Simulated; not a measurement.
HfSi$_{2}$:
```cif
data_Hf2Si4
_chemical_formula_sum 'Si4 Hf2'
_space_group_name_H-M_alt 'P 1'
_space_group_IT_number 1
_cell_length_a 7.51445
_cell_length_b 7.51445
_cell_length_c 3.64219
_cell_angle_alpha 90.000
_cell_angle_beta 90.000
_cell_angle_gamma 151.826
loop_
_space_group_symop_operation_xyz
  'x, y, z'
loop_
_atom_site_label
_atom_site_type_symbol
_atom_site_fract_x
_atom_site_fract_y
_atom_site_fract_z
_atom_site_occupancy
Si1 Si 0.94675 0.05325 0.75000 1
Si2 Si 0.05325 0.94675 0.25000 1
Si3 Si 0.24981 0.75019 0.75000 1
Si4 Si 0.75019 0.24981 0.25000 1
Hf1 Hf 0.60567 0.39433 0.75000 1
Hf2 Hf 0.39433 0.60567 0.25000 1
```

Relaxed with r²SCAN.

**Question.** Tabulate the valence density and the electron localisation function along the shortest Hf–Hf contact (3.58 Å), plane-wave PAW r²SCAN.

**Answer.** 

```tsv
distance from Hf (Å)	density (e/Å³)	ELF
0.36	0.19	0.37
0.54	0.21	0.43
0.72	0.24	0.50
0.89	0.27	0.57
1.07	0.30	0.64
1.25	0.33	0.69
1.43	0.35	0.73
1.61	0.36	0.75
1.79	0.37	0.75
1.97	0.36	0.75
2.15	0.35	0.73
2.33	0.33	0.69
2.51	0.30	0.64
2.68	0.27	0.57
2.86	0.24	0.50
3.04	0.21	0.43
3.22	0.19	0.37
```

The density is the valence pseudo-density with augmentation charge, so density and ELF within about 1 Å of a nucleus are not all-electron values.

Space group Cmcm. The r²SCAN relaxation kept the symmetry of its start. No spin polarisation was allowed. Scalar-relativistic: spin–orbit coupling is off unless named, which matters more the heavier the elements.

Potentials: the later of the program's two PAW sets.
